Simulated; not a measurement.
AlN:
```cif
data_AlN
_chemical_formula_sum 'Al1 N1'
_space_group_name_H-M_alt 'P 1'
_space_group_IT_number 1
_cell_length_a 2.83565
_cell_length_b 2.83565
_cell_length_c 2.83565
_cell_angle_alpha 60.000
_cell_angle_beta 60.000
_cell_angle_gamma 60.000
loop_
_space_group_symop_operation_xyz
  'x, y, z'
loop_
_atom_site_label
_atom_site_type_symbol
_atom_site_fract_x
_atom_site_fract_y
_atom_site_fract_z
_atom_site_occupancy
Al1 Al 0.50000 0.50000 0.50000 1
N1 N 0.00000 0.00000 0.00000 1
```

Relaxed with plane-wave PAW LDA. Indices refer to the conventional cell of Fm-3m, a = 4.0102 Å, b = 4.0102 Å, c = 4.0102 Å, α = 90.00°, β = 90.00°, γ = 90.00°.

### Question
Simulate the powder diffraction pattern (Cu Kα1, λ = 1.54056 Å; lines above 1 %) up to 2θ = 90°.

### Answer
Simulated powder pattern, Cu Kα1, λ = 1.54056 Å (kinematic, ideal powder, no thermal factors, no anomalous dispersion; the 30 strongest lines at most, above 1 %, up to 2θ = 90°):

```
2θ (°)  d (Å)  I/Imax (%)    hkl
------  -----  ----------  -----
38.86   2.315          26  (111)
45.18   2.005         100  (200)
65.81   1.418          57  (220)
79.15   1.209          15  (311)
83.42   1.158          18  (222)
```

This is a known high-pressure phase of the composition, computed here at zero pressure and temperature. The LDA relaxation kept the symmetry of its start; its stability against distortions is not shown here. The volume moved by -39 % from the start of the relaxation.

Potentials: the earlier of the program's two PAW sets. The files were generated under PBE; for other functionals the program regenerates the frozen cores, and for LDA and PBEsol the local potential too.
